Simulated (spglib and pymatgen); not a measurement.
Total pair distribution g(r) of the ideal crystal, all pairs weighted alike, broadened by a Gaussian of σ = 0.08 Å:

(r (Å), g(r)): (3.2, 0.00); (3.3, 0.09); (3.4, 1.69); (3.5, 6.82); (3.6, 5.79); (3.7, 1.03); (3.8, 0.05); (3.9, 0.27); (4.0, 2.36); (4.1, 4.28); (4.2, 1.63); (4.3, 0.13); (4.4, 0.00); (4.5, 0.00); (4.6, 0.00); (4.7, 0.00); (4.8, 0.00); (4.9, 0.00); (5.0, 0.00); (5.1, 0.00); (5.2, 0.00); (5.3, 0.00); (5.4, 0.00); (5.5, 0.01); (5.6, 0.47); (5.7, 3.76); (5.8, 6.36); (5.9, 2.25); (6.0, 0.17)

To which candidate does the pair distribution belong?
A) MgTe, F-43m (No. 216), a = b = c = 6.4640 Å, α = β = γ = 90.00°
B) TePb, Fm-3m (No. 225), a = b = c = 6.5418 Å, α = β = γ = 90.00°
C) K2Te, Fm-3m (No. 225), a = b = c = 8.1824 Å, α = β = γ = 90.00°
D) MgTe, P6₃mc (No. 186), a = b = 4.5902 Å, c = 7.4378 Å, α = β = 90.00°, γ = 120.00°

C, K2Te, Fm-3m (No. 225), a = b = c = 8.1824 Å, α = β = γ = 90.00°

Other candidates: MgTe, DFT-relaxed, Materials Project mp-1039; MgTe, DFT-relaxed, Materials Project mp-13033; TePb, DFT-relaxed, Materials Project mp-19717.

Coordinates from mp-1747 of the Materials Project (computed, not measured). Worked out with spglib and pymatgen to 0.01 Å.
